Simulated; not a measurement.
# BaNaSbSe₃ — 123Sb nuclear quadrupole resonance

Cell: a diffraction structure from the COD, ions relaxed with PBE at fixed cell.

Space group P2_1/c (No. 14); a = 6.2910, b = 14.8000, c = 8.0720 Å, β = 105.48°.

```
site  Wyckoff  site symmetry       x       y       z
  Na       4e              1  0.7479  0.2855  0.0745
  Ba       4e              1  0.1745  0.4203  0.7799
  Sb       4e              1  0.3772  0.4010  0.3386
Se13       4e              1  0.2601  0.2781  0.1038
Se17       4e              1  0.1958  0.6190  0.6053
Se21       4e              1  0.3016  0.5446  0.1434
```

One atom of each set is listed.

Level of theory: DFT, r2SCAN, plane waves and PAW, scalar-relativistic, 500 eV cutoff, Γ-centred 5×2×4 k-points, Fermi–Dirac smearing 0.02 eV.

123Sb: I = 7/2, Q = -692.0 mb (year-2017 value). Static lattice, zero field.

Question: The simulated lines lie at 29.8, 49.9, 76.3 MHz. What are |C_Q|, η and |V_zz| at Sb?

Answer: For I = 7/2 and η = 0 the lines are |C_Q|/14 times 1, 2 and 3; η shifts the lowest up most. Here |C_Q| = 358 MHz, η = 0.22 and |V_zz| = 21.4 × 10²¹ V/m². The calculation gives V_zz negative; the lines don't show the sign. The site has 3 Se at 2.59–2.62 Å.

At Sb V_zz stands upright on the plane through its three neighbours (within 12°).

The largest force is 0.3 eV/Å, so the atoms aren't at the calculated equilibrium and relaxing them would move these values. Without spin–orbit coupling (the program notes it for Sb) the gradients can shift by some per cent, and by up to a factor of two, as the program warns. With these PAW files V_zz is typically within 2 to 3 % of all-electron values, but misses above 10 % occur on Sb.

The run took 1.7 min of wall time (6.8 min of CPU time) and 6.5 GiB at its peak, on 4 threads of Intel Xeon Platinum 8488C (Sapphire Rapids) (x86_64; 48 cores open to the job, memory cap 8.0 GiB, no GPU), a shared host with a load of 0.3 a core.
